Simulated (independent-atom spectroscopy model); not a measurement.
Calculated for a thin film: kinematic factor at the mean atomic weight, Rutherford cross section in the laboratory frame with L'Ecuyer screening, area = atoms × cross section. Energy loss, isotope splitting and nuclear resonances are left out, resolution is ideal, and atoms about as light as the ion give no peak. Conditions: 2 MeV ⁴He ions, scattering angle 170°.

Question: Which composition gives this spectrum?

```csv
energy (keV),relative intensity
725,24.4
1344,42.3
1497,100.0
```

In this model the signal per atom, relative to the largest, is 0.0914 for the peak at 725, 0.635 for the peak at 1344, 1.00 for the peak at 1497.

A. Ca₂Mn₃O₈
B. CaMn₄O₈
C. Ca₃MnO₄
D. Ca₃Mn₂O₇

Answer: A. Assignments: 725 O, 1344 Ca, 1497 Mn. Intensity over signal per atom gives O 24.4/0.0914 ≈ 270, Ca 42.3/0.635 ≈ 67, Mn 100.0/1.00 ≈ 100, in the ratio 8 : 2 : 3.
